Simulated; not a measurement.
One crystal and one scan (energy against volume) at two levels, PBE (plane waves to 420 eV, PAW, scalar-relativistic) and r2SCAN (plane waves to 500 eV, PAW, scalar-relativistic), each from its own relaxed cell and on its own mesh. The cell shown is that of PBE.

FeCo (CsCl type)

```xyz
2
Lattice="2.8451 0.0000 0.0000 0.0000 2.8451 0.0000 0.0000 0.0000 2.8451" Properties=species:S:1:pos:R:3 pbc="T T T"
Fe     0.0000     0.0000     0.0000
Co     1.4225     1.4225     1.4225
```

Equation-of-state scan: isotropic scaling of the cell above, V₀ being its volume. Symmetry pins the atoms to their sites.

The energy includes the smearing's −TS. FeCo was relaxed with its symmetry unable to fall. Relaxed FeCo ends ferromagnetic. The magnetic order is the one the run started from; other orders were not tried. (PBE) Relaxed FeCo ends ferromagnetic. (r2SCAN) Relaxed FeCo ends ferromagnetic. Percentages come from the unrounded values. Both scans cover V/V₀ from 0.900 to 1.100.

```json
[
 {"quantity": "Lattice constant a (Å)", "PBE": "2.845", "r2SCAN": "2.839", "PBE − r2SCAN": "+0.006 (+0.2 %)"},
 {"quantity": "Magnetic moment of the relaxed cell (μB/cell)", "PBE": "4.54", "r2SCAN": "4.83", "PBE − r2SCAN": "-0.29 (-6.1 %)"},
 {"quantity": "Pressure at the smallest volume (GPa)", "PBE": "25.8", "r2SCAN": "26.3", "PBE − r2SCAN": "-0.5 (-2 %)"},
 {"quantity": "Energy cost of the largest compression (meV/atom)", "PBE": "83", "r2SCAN": "85", "PBE − r2SCAN": "-2 (-2 %)"},
 {"quantity": "Energy cost of the largest expansion (meV/atom)", "PBE": "58", "r2SCAN": "60", "PBE − r2SCAN": "-2 (-4 %)"},
 {"quantity": "Bulk modulus B₀ (third-order Birch-Murnaghan fit) (GPa)", "PBE": "191.4", "r2SCAN": "199.3", "PBE − r2SCAN": "-7.9 (-4.0 %)"},
 {"quantity": "Pressure derivative B₀′ (fit)", "PBE": "4.6", "r2SCAN": "4.3", "PBE − r2SCAN": "+0.3 (+8 %)"},
 {"quantity": "Pressure for 5 % compression (fit) (GPa)", "PBE": "11.0", "r2SCAN": "11.4", "PBE − r2SCAN": "-0.4 (-3 %)"}
]
```

PBE gives the higher value for: lattice constant a; pressure derivative B₀′. PBE gives the lower value for: magnetic moment of the relaxed cell; pressure at the smallest volume; bulk modulus B₀; pressure for 5 % compression. Neither level is exact: the differences show how much the result hangs on the functional.

ΔE (meV/atom), each from the relaxed starting cell of its own level:

| V/V₀ | PBE | r2SCAN |
|---|---|---|
| 0.900 | 83 | 85 |
| 0.917 | 56 | 57 |
| 0.933 | 34 | 36 |
| 0.950 | 19 | 19 |
| 0.967 | 8 | 8 |
| 0.983 | 2 | 2 |
| 1.000 | 0 | 0 |
| 1.017 | 2 | 2 |
| 1.033 | 7 | 7 |
| 1.050 | 16 | 16 |
| 1.067 | 27 | 28 |
| 1.083 | 41 | 43 |
| 1.100 | 58 | 60 |

(A scan under strain: stresses follow from slopes of the energy per volume, elastic moduli from its curvatures.)
